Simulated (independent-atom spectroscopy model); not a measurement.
BN: microprobe k-ratios

Material: BN, density 2.1 g/cm³ (nominal value). Simulated microprobe data: single-scattering Monte Carlo (8000 tracks, Dirac elastic cross sections, Joy-Luo stopping), k-ratios against notional pure-element standards, absorption on the way out, no fluorescence or Coster-Kronig feeding. H to Be give no line. Absorption of lines under 1 keV comes from tables that are poor there, so their k-ratios are uncertain by tens of per cent; lines near an edge of the matrix are ill-defined too.

Input settings:

```yaml
task: "epma"
elements: ["B", "N"]
counts: [1, 1]
density: 2.1   # g/cm^3
beam_energy: 20.0   # keV
take_off_angle: 40   # deg
```

Beam 20 keV at normal incidence, take-off angle 40°.

```
line  mass share (%)  k-ratio  k / mass fraction  escaping fraction  mean depth (nm)
B Kα            43.6    0.210               0.48               0.08             1900
N Kα            56.4    0.110               0.19               0.08             1900
```

Run: 0.69 s of CPU time on 1 thread of Intel(R) Xeon(R) Processor @ 2.60GHz (shared host), peak memory 0.87 GiB. The time includes the standards where they had not yet been cached.
